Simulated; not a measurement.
With plane-wave PAW PBE+D3(BJ), F in the monoclinic phase (C2/c; F on 8f) relaxes to a = 5.685 Å, b = 3.613 Å, c = 6.763 Å, β = 92.9°.

It is gapped at this level: 3.05 eV (direct). The valence maximum lies at Γ and the conduction minimum at Γ.

The PBE+D3(BJ) relaxation kept the symmetry of its start. The substance is a gas or liquid at ambient conditions; this is its low-temperature solid.

Potentials: the later of the program's two PAW sets.
